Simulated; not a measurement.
**Settings compared: RbCaSe$_{3}$**

Launch command:

```bash
dft run input.yaml --threads 1 --pin off --max-ram 2560MiB --backend cpu --events-out ev --progress --plain --runs-dir out
```

The input file (plane waves):

```yaml
crystal:
  lattice:
    - [5.098634, 0.0, 0.0]
    - [0.0, 5.098634, 0.0]
    - [0.0, 0.0, 5.098634]
  atoms:
    - { symbol: Se, position: [0.0, 0.5, 0.5] }
    - { symbol: Se, position: [0.5, 0.0, 0.5] }
    - { symbol: Se, position: [0.5, 0.5, 0.0] }
    - { symbol: Rb, position: [0.0, 0.0, 0.0] }
    - { symbol: Ca, position: [0.5, 0.5, 0.5] }
  symmetry: { tolerance: 0.0003 }
kpoints:
  mp_grid: { grid: [4, 4, 4], shift: [0, 0, 0] }
magnetization:
  spin_polarized: false
scf:
  occupations: { method: fermi_dirac }
hamiltonian:
  pseudopotentials: { kind: paw }
  xc: pbe
basis:
  ecutwfc: 420
output:
  forces: true
  stress: true
  eigenvalues: true
relax:
  max_steps: 40
  cell: {}
```

Origin of the cell: a known structure type with other elements, at an estimated volume, so it need not be a known compound.

The smearing width isn't typed, so it takes its default of 0.1 eV.

Output of this run (shortened):

```
Pseudopotentials: kind: paw
Pseudopotential: Se, paw, valence charge 16, recommended cutoff 420 eV (normal), Se.paw
Pseudopotential: Rb, paw, valence charge 9, recommended cutoff 420 eV (normal), Rb.paw
Pseudopotential: Ca, paw, valence charge 10, recommended cutoff 420 eV (normal), Ca.paw
Functional definition: PBE
  exchange = pbe_x(kappa = kappa, mu = beta*pi^2/3)
  correlation = pbe_c(beta = beta)
Crystal: 5 atoms, lattice volume = 132.544 Å³
Basis set: ecut = 420 eV, 2553 PW (Γ), exchange–correlation on 72×72×72 points (8 copies of the dense FFT grid, shifted against one another)
Bands: 41, of which v1, the nominal top of the filled ones, is band 34 counted from 1 (33 counted from 0)
Symmetry: 48 space group operations
Space group: Pm-3m (ITA 221), of the structure as read, at distance tolerance 1.5e-3 Å
[… 7 lines left out …]
Initial density: superposition of atomic densities (neutral atoms: chi_scale 0, normalization atom), corrected by the library's trained network
Functional: x = pbe(κ = 0.804, μ = 0.219515), c = pbe(β = 0.066725)
SCF iter   1: F=—  HF=-21493.572213 eV  Δρ=1.24e-3  dr2=2.26e-3  defer=8
SCF iter   2: F=—  HF=-21493.572634 eV  Δρ=6.36e-4  dr2=6.08e-4  defer=8
SCF iter   3: F=—  HF=-21493.572496 eV  Δρ=1.12e-4  dr2=3.43e-5  defer=8
SCF iter   4: F=—  HF=-21493.572250 eV  Δρ=4.97e-5  dr2=2.50e-6  defer=8
SCF iter   5: F=—  HF=-21493.572250 eV  Δρ=1.97e-5  dr2=8.73e-7  defer=8
SCF iter   6: F=—  HF=-21493.572250 eV  Δρ=8.20e-6  dr2=1.00e-7  defer=8
SCF iter   7: F=-21493.572250 eV  HF=-21493.572250 eV  Δρ=2.23e-6  dr2=1.08e-8
relax step   1: F+E_penalty+E_count = -21493.572250 eV  Δ(F+E_penalty+E_count) = +0.000e0 eV  max|allowed force component| = 0.0 eV/Å  Δτ_max = 0.0000 Å  P = +11.816 GPa  Ω = 132.544 Å³  (7 S […]
relax step   2: F+E_penalty+E_count = -21494.553036 eV  Δ(F+E_penalty+E_count) = -9.808e-1 eV  max|allowed force component| = 0.0 eV/Å  Δτ_max = 0.0000 Å  P = +4.437 GPa  Ω = 152.889 Å³  ener […]
relax step   3: F+E_penalty+E_count = -21494.814975 eV  Δ(F+E_penalty+E_count) = -2.619e-1 eV  max|allowed force component| = 0.0 eV/Å  Δτ_max = 0.0000 Å  P = +1.235 GPa  Ω = 168.387 Å³  ener […]
relax step   4: F+E_penalty+E_count = -21494.845138 eV  Δ(F+E_penalty+E_count) = -3.016e-2 eV  max|allowed force component| = 0.0 eV/Å  Δτ_max = 0.0000 Å  P = +0.218 GPa  Ω = 175.235 Å³  ener […]
relax step   5: F+E_penalty+E_count = -21494.846203 eV  Δ(F+E_penalty+E_count) = -1.065e-3 eV  max|allowed force component| = 0.0 eV/Å  Δτ_max = 0.0000 Å  P = -0.000 GPa  Ω = 176.891 Å³  ener […]
relax step   6: F+E_penalty+E_count = -21494.849972 eV  Δ(F+E_penalty+E_count) = -3.769e-3 eV  max|allowed force component| = 0.0 eV/Å  Δτ_max = 0.0000 Å  P = +0.053 GPa  Ω = 176.891 Å³  stress off target by 5.28e-2 GPa […]
relax step   7: F+E_penalty+E_count = -21494.850032 eV  Δ(F+E_penalty+E_count) = -6.016e-5 eV  max|allowed force component| = 0.0 eV/Å  Δτ_max = 0.0000 Å  P = +0.004 GPa  Ω = 177.285 Å³  ener […]
relax step   8: F+E_penalty+E_count = -21494.850042 eV  Δ(F+E_penalty+E_count) = -9.833e-6 eV  max|allowed force component| = 0.0 eV/Å  Δτ_max = 0.0000 Å  P = +0.004 GPa  Ω = 177.285 Å³  stress off target by 4.22e-3 GPa […]
SCF 8 converged in 6 iterations: F = -21494.850042 eV  dr2 = 1.08e-11
basis re-selected at this cell: Δ(F+E_penalty+E_count) = -9.833e-6 eV, ΔP = -0.000 GPa vs the last step (what re-selecting the basis moved, of the pressure what is left beyond the Pulay corre […]
SCF converged after 6 iterations
Free energy (F): -21494.850042 eV
Harris-Foulkes:  -21494.850042 eV  (|F-HF|=3.64e-12)
Internal energy: -21494.582464 eV  (E = F + TS)
E sigma→0 (E₀):  -21494.716253 eV
Entropy (-TS):   -0.267578 eV (-53.516 meV/atom)
Fermi energy:    3.706130 eV
--- Per-component energies (eV) ---
  E_band       = -1537.148698
  E_kinetic    = 824.681710
  E_local      = -10101.740616  (includes V_loc(G=0)·N_el)
  E_nonlocal   = -1550.688455
  E_hartree    = 4667.679367
  E_xc         = -578.384891
  E_vxc        = -599.642285  (∫ρ·V_xc dr)
  E_paw        = -9210.376683  (= ΣΔE_a)
  E_vpaw       = 554.883751  (= ΣTr[D̂ρ^β])
  E_aug_tail   = -0.001754  (compensation charges beyond the density's cutoff)
  E_ewald      = -5545.751142
  E_smearing   = -0.267578  (= −TS)
  Σ components = -21494.850042   (vs F -21494.850042, Δ=0.00e0)
--- Forces (eV/Å), atoms counted from 1 ---
  atom   1  Se    -0.000000     0.000000     0.000000
  atom   2  Se     0.000000    -0.000000     0.000000
  atom   3  Se     0.000000     0.000000     0.000000
  atom   4  Rb     0.000000    -0.000000     0.000000
  atom   5  Ca    -0.000000     0.000000     0.000000
  max |Σ_I F_I| component: 0.0 eV/Å
--- Stress (GPa, compression-positive) ---
        0.004217      -0.000000      -0.000000
       -0.000000       0.004217      -0.000000
       -0.000000      -0.000000       0.004217
  P = ⅓ Tr σ = 0.0042 GPa (0.042 kbar)
--- Relaxed structure (6 steps of the walk, 6 accepted, 2 SCFs on fresh bases) ---
  F+E_penalty+E_count = -21494.850042 eV   max|allowed force component| = 0.0 eV/Å   (the final SCF, on the basis selected at the relaxed cell)
  cell:  # Å, volume = 177.2851 Å³
    - [5.617685, 0.0, 0.0]
    - [0.0, 5.617685, 0.0]
    - [0.0, 0.0, 5.617685]
  atoms:
    - { symbol: Se, position: [0.0, 0.5, 0.5] }
    - { symbol: Se, position: [0.5, 0.0, 0.5] }
    - { symbol: Se, position: [0.5, 0.5, 0.0] }
    - { symbol: Rb, position: [0.0, 0.0, 0.0] }
    - { symbol: Ca, position: [0.5, 0.5, 0.5] }
```

The same input was run again with these changes:

1. `hamiltonian.dispersion` default → d3bjatm; `scf.algorithm` default → density_mixing
2. `scf.eigensolver.kind` default → davidson; `basis.ecutwfc` 420 → "14.7 Ry"; `kpoints.mp_grid.grid` [4, 4, 4] → [2, 2, 2]
3. `crystal.symmetry` { tolerance: 0.0003 } → { detect: false }
4. `kpoints.mp_grid.grid` [4, 4, 4] → [1, 1, 1]; `scf.max_iter` default → 60

```csv
run,end,SCF iterations,volume (Å³/atom),max force component (eV/Å),moment (μB),ΔE(σ→0) (meV/atom)
base,converged,50,35.46,0.000,–,0
1,converged,37,33.82,0.000,–,–
2,relaxation steps ran out,240,–,–,–,–
3,converged,233,33.64,0.001,–,-403.69
4,converged,80,49.67,0.000,–,860.49
```

Energies are compared only where functional, datasets, charge and starting cell are the same.


Not properties of the system: run 4 (one k-point for a small cell).

Caveats of the base run: no moments, though an odd count or open d shells may carry them; the k mesh is coarse if the cell is a metal; the relaxation held the start's symmetry, so the end may be a saddle point.

Run 3: the program displaced the start to leave a saddle point.

The base run ran for 37 s on 1 thread of Arm Neoverse V1 (shared host), peak memory 0.42 GiB, from the program's own first density.
